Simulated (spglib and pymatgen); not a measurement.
Given:

```
CELL_PARAMETERS angstrom
      0.00000     3.34550     3.34550
      3.34550     0.00000     3.34550
      3.34550     3.34550     0.00000
ATOMIC_POSITIONS crystal
  Li 0.75000 0.75000 0.75000
  Li 0.25000 0.25000 0.25000
  Li 0.50000 0.50000 0.50000
  Bi 0.00000 0.00000 0.00000
```

Q: Reduce this cell to its standard setting and name the space group.

A: Cubic, point group m-3m, Pearson symbol cF16; the primitive cell holds 4 atoms. Sites, in one of the equivalent choices of origin:

Space group Fm-3m (No. 225); a = 6.6910 Å, b = 6.6910 Å, c = 6.6910 Å, α = 90.00°, β = 90.00°, γ = 90.00°

| atom | site | symmetry | x | y | z |
|---|---|---|---|---|---|
| Li | 8c | -43m | 0.2500 | 0.2500 | 0.2500 |
| Li | 4b | m-3m | 0.5000 | 0.5000 | 0.5000 |
| Bi | 4a | m-3m | 0.0000 | 0.0000 | 0.0000 |

The structure is the DFT-relaxed one (GGA, GGA+U or r2SCAN) of Materials Project entry mp-23222. By spglib and pymatgen, symprec 0.01 Å.
